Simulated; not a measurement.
CoO (nearly rock salt), relaxed with HSE06 (plane waves, PAW): a = b = 3.0118 Å, c = 7.3310 Å, α = β = 90.00°, γ = 120.00°. This is the chemical cell, which ignores spin. Successive Co layers along c carry opposite spins, so the magnetic cell that was computed has c doubled.

| Item | Value |
|---|---|
| gap (eV) | 3.51 |
| spin order and moments (μB) | antiferromagnetic; net 0.00 per atom; largest site about 2.7 |

The same phase is relaxed and computed with r²SCAN in the same code. What are the chemical cell and these values now, with the same spin order?

a = b = 2.995 Å, c = 7.304 Å, α = β = 90.00°, γ = 120.00°.

- gap (eV): 0.86
- spin order and moments (μB): antiferromagnetic; net 0.00 per atom; largest site about 2.6

Spin orders computed, not proven ground states: CoO, nearly rock salt with HSE06 antiferromagnetic; CoO, nearly rock salt with r²SCAN antiferromagnetic. All cells were relaxed under the symmetry of their starts (and spin orders); stability against distortions was not tested throughout. No Hubbard U is applied.

Potentials: the later of the program's two PAW sets.

The program is a plane-wave DFT code.
